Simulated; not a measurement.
SnTe (rock salt)

```
CELL_PARAMETERS angstrom
      0.00000     3.20463     3.20463
      3.20463     0.00000     3.20463
      3.20463     3.20463     0.00000
ATOMIC_POSITIONS crystal
  Te 0.00000 0.00000 0.00000
  Sn 0.50000 0.50000 0.50000
```

In each cell atom 1 (Te, nearest neighbour Sn at 3.205 Å; its periodic images, 4.5 Å or more away, move with it) moves by s·(0.000, 0.000, 1.000) (along Cartesian z), the rest being held.

The numbers are results of PBE (plane waves to 420 eV, PAW, scalar-relativistic), not measurements. k mesh 10×10×10 (Γ-centred), Fermi-Dirac smearing 0.05 eV. Energies are smeared free energies. SnTe was relaxed with its symmetry unable to fall. Spin-orbit coupling is left out, though Te is heavy. The PAW data are the program's earlier set. The zero of ΔE is the undisplaced structure.

Successive frames, forces in eV/Å:

```csv
frame,ΔE (eV/cell),F on Te1,F on Sn2
s = -0.128 Å,-0.0008,"(0.000, 0.000, 0.008)","(0.000, 0.000, -0.008)"
s = -0.256 Å,0.0109,"(0.000, 0.000, 0.218)","(0.000, 0.000, -0.218)"
s = -0.384 Å,0.0674,"(0.000, 0.000, 0.719)","(0.000, 0.000, -0.719)"
```

### Question
What are the energy and the forces in the next frame, s = -0.512 Å?

### Answer
ΔE (eV/cell) = 0.2106.

```csv
atom,Fx,Fy,Fz
Te1,0.000,0.000,1.589
Sn2,0.000,0.000,-1.589
```

(A displaced cell: forces are minus the slopes of the energy, force constants its curvatures, and phonons follow from these.)
